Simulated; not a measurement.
# How far is this Sn₃GeSe from the hull?

These are results of an electronic-structure code, DFT PBE, scalar-relativistic, plane waves, PAW, not measurements. All cells share a 420 eV cutoff and Γ-centred k meshes spaced at most about 0.3 Å⁻¹ (about 0.25 or finer for metals, 2π included). No spin polarisation.

Energies over the elements count from the elements' standard structures at the same level, with no fitted energy shifts. The references include grey tin.

These are static total energies at zero pressure. Weakly bound directions are ill-defined at this level, which has no dispersion term (SnSe Pnma). The reference form of Se is held partly by dispersion forces, which this level lacks.

The competitors are the elements and 8 reference phases of this chemical system (from databases or known types: Ge4Se9, GeSe, GeSe2, Sn3Ge, SnGe, SnGe2, SnSe, SnSe2), relaxed at the same level; other known phases may be missing.

The candidate was reached from: TmGaO3 type (P6_3/mmc).

```cif
data_structure
_symmetry_space_group_name_H-M 'P6_3/mmc'
_symmetry_Int_Tables_number 194
_cell_length_a 4.7138
_cell_length_b 4.7138
_cell_length_c 16.9537
_cell_angle_alpha 90.000
_cell_angle_beta 90.000
_cell_angle_gamma 120.000
_cell_volume 326.24
loop_
_atom_site_label
_atom_site_type_symbol
_atom_site_symmetry_multiplicity
_atom_site_Wyckoff_symbol
_atom_site_fract_x
_atom_site_fract_y
_atom_site_fract_z
_atom_site_occupancy
Sn1 Sn 4 f 0.66667 0.33333 0.58149 1
Sn2 Sn 2 b 0.00000 0.00000 0.75000 1
Ge1 Ge 2 c 0.66667 0.33333 0.75000 1
Se1 Se 2 a 0.00000 0.00000 0.50000 1
```

The lowest competing mixture at this composition:

```csv
phase,space group,source,share of atoms,ΔE_f (eV/atom)
Sn,-,element,0.4000,0.000
Ge,-,element,0.2000,-0.0032
SnSe,Pnma (No. 62),Materials Project,0.4000,-0.438
```

The lowest database cell of Ge (-0.0032) lies slightly below the reference, hence the non-zero entry.

Question: What are the hull's energy here, the candidate's formation energy and its margin?

Answer: The hull lies at -0.176 eV/atom, the weighted sum of the last column. The candidate has 0.177 eV/atom, which is 0.35 eV/atom above it. The candidate matches no cell in the subsets of the Crystallography Open Database and the Materials Project at hand. The margin is far too high for a likely synthesis.
